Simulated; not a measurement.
# AcCuGe (BaPtSb-type structure)

Computed with an electronic-structure code (plane waves, PAW, 600 eV cutoff): PBEsol, scalar-relativistic, no spin polarisation, Γ-centred 8×8×8 mesh, 0.05 eV Gaussian smearing. The datasets are the program's generated set soft_2.

```yaml
crystal:
  lattice:
    - [4.27282, 0.00000, 0.00000]
    - [-2.13641, 3.70037, 0.00000]
    - [0.00000, 0.00000, 4.36943]
  atoms:
    - { symbol: Ac, position: [0.00000, 0.00000, 0.00000] }
    - { symbol: Cu, position: [0.66667, 0.33333, 0.50000] }
    - { symbol: Ge, position: [0.33333, 0.66667, 0.50000] }
```

The structure was built from a prototype; whether the compound forms in it isn't claimed.

The cell is relaxed to zero pressure at this level.

Path: Γ–M–K–Γ–A–L–H–A | L–M | H–K, with Γ = (0.000, 0.000, 0.000), M = (0.500, 0.000, 0.000), K = (0.333, 0.333, 0.000), A = (0.000, 0.000, 0.500), L = (0.500, 0.000, 0.500), H = (0.333, 0.333, 0.500) in reciprocal vectors of the calculation's cell.

Is it a metal or an insulator, and if it has a gap, where are the band edges on this path?

A metal: bands cross the Fermi level.

Bands as a text map, energy in eV from the Fermi level (dashes), each leg drawn with the same width:
```
  3.71 |** ******  *     * ***        ** *     **  * ** *       ***        
  3.43 | ****    *  *  *   ** *  *   *         ****                *****   
  3.14 |      *   *  *    *         *** *    **     *  ***             *   
  2.86 |  *  *     *  *   **   *  **   * ****        **   **            ***
  2.57 |     ***    *      *    *       *             **         **        
  2.29 |        *    **  **      *******               ***  *            **
  2.00 |  ***    *   * ***       *****                  **   *  *          
  1.71 |          *     *       *                             **           
  1.43 | *         **   *   *  * *   *                  *                  
  1.14 |           **  *      * *                                          
  0.86 |*         *  **  *   *     ** *                  *                *
  0.57 |         *        *    *  *  *     **          ** **            ** 
  0.29 |   **              *  *  *   * *  *  ******     *   ***    *****   
  0.00 |***--****-----------**-**-----*-**---------*--**-------****--------
 -0.29 |******      ****   ****                     **                   **
 -0.57 | * ** ** ***    ***   *       **              *        ****    **  
 -0.86 |     ****           *                     *  * *     *** ******    
 -1.14 |  *      *       *     *        *      ******         *    **      
 -1.43 |                   *           * *******          ****             
 -1.71 |   *      *                      *****       *    ***        *     
 -2.00 |           *    * *     *       *             *               *    
 -2.29 |    *       *    *       *                    *                    
 -2.57 |     *       ****              * *           *                 ****
 -2.86 |      *        *          *****************************    ******* 
 -3.14 |*******************************************************************
 -3.43 |*************************       *********   ***   *********   *****
 -3.71 |***           *     *****************         ******             **
 -4.00 |   *         *    **       ***       *       *  **  *           *  
        Γ      M      K      Γ      A      L      H      AL       MH      K
```

These numbers lack spin–orbit coupling.

The PBEsol single point behind this (3 atoms in its input) needed 35 s of wall time on 4 threads (processor not recorded). The program was a development build.
